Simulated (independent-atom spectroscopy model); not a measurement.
Simulated: specular X-ray reflectivity by Parratt recursion with Névot-Croce roughness and Henke factors; no beam divergence or background; θ is the grazing angle of incidence, not 2θ. Photon energy 8047.8 eV (λ = 1.5406 Å).

Q: A film of Zr lies on Si (density 2.33 g/cm³, roughness 0.82 nm). What thickness, density and surface roughness give this curve?

(θ (°), log₁₀ R): (0.080, -0.01), (0.110, -0.02), (0.140, -0.02), (0.170, -0.03), (0.200, -0.04), (0.230, -0.05), (0.260, -0.06), (0.290, -0.08), (0.320, -0.12), (0.350, -0.31), (0.380, -0.92), (0.410, -0.87), (0.440, -1.70), (0.470, -1.37), (0.500, -1.41), (0.530, -2.11), (0.560, -2.08), (0.590, -1.79), (0.620, -2.05), (0.650, -2.83), (0.680, -2.44), (0.710, -2.23), (0.740, -2.50), (0.770, -3.25), (0.800, -2.91), (0.830, -2.64), (0.860, -2.82), (0.890, -3.49), (0.920, -3.44), (0.950, -3.04), (0.980, -3.11), (1.010, -3.61), (1.040, -4.02), (1.070, -3.49), (1.100, -3.41), (1.130, -3.73), (1.160, -4.41), (1.190, -4.02), (1.220, -3.76), (1.250, -3.91), (1.280, -4.47), (1.310, -4.63), (1.340, -4.18), (1.370, -4.16), (1.400, -4.51), (1.430, -5.11), (1.460, -4.71), (1.490, -4.49), (1.520, -4.65), (1.550, -5.20), (1.580, -5.32), (1.610, -4.92), (1.640, -4.90), (1.670, -5.24), (1.700, -5.79), (1.730, -5.46), (1.760, -5.25), (1.790, -5.39), (1.820, -5.88), (1.850, -6.07)

A: The curve was made with thickness 31.8 nm, density 6.51 g/cm³ and roughness 0.75 nm. In a fit the fringe spacing fixes the thickness, the fringe contrast, and the critical angle where the film's is the higher one, the density, and the decay at high angle the roughness. Three successive clear minima on this grid, from 1.43° to 1.7°, give λ/(2Δsin θ) ≈ 33 nm without a refraction correction.
